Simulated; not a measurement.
**How far is this InOs from the hull?**

The calculation used DFT PBE, scalar-relativistic, plane waves, PAW. All cells share a 420 eV cutoff and Γ-centred k meshes spaced at most about 0.3 Å⁻¹ (about 0.25 or finer for metals, 2π included). No spin polarisation.

Formation energies are uncorrected and refer to the elements' standard structures at the same level.

All energies are static (0 K, no zero-point motion). Spin–orbit coupling, which can matter for Os, is left out.

The only competitors are the elements: no database compound of this system was among the rivals.

The candidate was reached from: close-packed layers stacked AB.

```cif
data_structure
_symmetry_space_group_name_H-M 'P 1'
_symmetry_Int_Tables_number 1
_cell_length_a 3.0215
_cell_length_b 3.0215
_cell_length_c 4.3951
_cell_angle_alpha 90.000
_cell_angle_beta 90.000
_cell_angle_gamma 120.000
_cell_volume 34.75
loop_
_atom_site_label
_atom_site_type_symbol
_atom_site_fract_x
_atom_site_fract_y
_atom_site_fract_z
_atom_site_occupancy
In1 In 0.00000 0.00000 0.00000 1
Os1 Os 0.33333 0.66667 0.50000 1
```

Problem. Is it stable, and against what?

Solution. Not stable. Its formation energy is 0.603 eV/atom. The lowest competing mixture at this composition is this:

| phase | space group | source | share of atoms | ΔE_f (eV/atom) |
| --- | --- | --- | --- | --- |
| In | - | element | 0.5000 | -0.0017 |
| Os | - | element | 0.5000 | 0.000 |

The lowest database cell of In (-0.0017) lies slightly below the reference, hence the non-zero entry.

The mixture lies at -0.001 eV/atom, and the candidate lies 0.60 eV/atom above it. The candidate matches no cell in the subsets of the Crystallography Open Database and the Materials Project at hand. The margin is far too high for a likely synthesis.
